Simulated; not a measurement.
Here is the system:

SnTe (rock salt, space group No. 225), a = b = c = 6.374 Å, α = β = γ = 90.00°; the cell used has 2 atoms.

This is the r²SCAN-relaxed structure.

Task: All from the unnamed program at the r²SCAN level (PAW), unless another level is named. Predict the Bader charges.

Result: Te -0.70, Sn +0.70 e.

Space group Fm-3m (rock salt). Symmetry was held in the r²SCAN relaxation. At this level the phase is dynamically unstable (imaginary phonons). Scalar-relativistic: spin–orbit coupling is off unless named, which matters more the heavier the elements.

Potentials: the later of the program's two PAW sets.
